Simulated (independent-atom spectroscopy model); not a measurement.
## X-ray reflectivity of Al₂O₃ / SiC / SnO₂ / Ir / MgO

Model calculation of the specular X-ray reflectivity by Parratt recursion with Névot-Croce roughness and Henke factors; no beam divergence or background; θ is the grazing angle of incidence, not 2θ. Photon energy 6930.3 eV; layers from the top.

```csv
layer,density (g/cm³),thickness (nm),roughness of its top (nm)
Al₂O₃,3.43,3.48,0.94
SiC,2.75,2.27,0.76
SnO₂,6.12,7.77,0.49
Ir,22.21,5.57,0.29
MgO,3.58,substrate,0.69
```

```csv
θ (°),log₁₀ R
0.1,-0.01
0.15,-0.01
0.2,-0.02
0.25,-0.03
0.3,-0.05
0.35,-0.10
0.4,-0.20
0.45,-0.40
0.5,-0.50
0.55,-0.46
0.6,-0.48
0.65,-0.58
0.7,-0.67
0.75,-0.71
0.8,-0.78
0.85,-0.95
0.9,-1.24
0.95,-1.67
1,-2.14
1.05,-2.45
1.1,-2.73
1.15,-3.12
1.2,-3.05
1.25,-2.71
1.3,-2.51
1.35,-2.43
1.4,-2.41
1.45,-2.42
1.5,-2.48
1.55,-2.58
1.6,-2.74
1.65,-2.93
1.7,-3.09
1.75,-3.21
1.8,-3.32
1.85,-3.44
1.9,-3.57
1.95,-3.68
2,-3.72
2.05,-3.71
```

The reflectivity stays below one half from 0.45° on. Away from its ends the grid shows 2 minima deeper than 0.02 in log₁₀ R, and log₁₀ R is -3.7 at 2.05°.
